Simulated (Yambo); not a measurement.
Material: a free-standing WS$_{2}$/MoS2 heterobilayer (symmetry P3m1, slab cell 28.2 Å high); a = 3.155 Å, b = 3.155 Å, c = 28.200 Å, α = 90.00°, β = 90.00°, γ = 120.00° (6 atoms in the cell). The two layers were stacked on one mean lattice constant, in the stacking of the first one's bulk, and relaxed with PBE+D3(BJ) in a cell 28.2 Å high, with the Coulomb interaction truncated along z.

With PBE (pw.x of Quantum ESPRESSO, ONCV potentials, no spin-orbit coupling), the gap between the mesh's edge points (Γ → K) is 1.206 eV.

**Question.** What does a G0W0 run in Yambo give for it (6×6×1 Γ-centred k mesh, bands 3 to 171 and a 6 Ry block in the screening, 171 bands in G with the Bruneval-Gonze terminator, plasmon pole fitted at 27.2 eV, slab-truncated Coulomb interaction, stochastic integration of W near q = 0)?

**Answer.** The correction is 0.608 eV, giving 1.814 eV, 1.5 times the PBE value.  Convergence of the G0W0 settings was not tested. Without spin-orbit coupling, band edges of such heavy elements can be off by tenths of an eV.
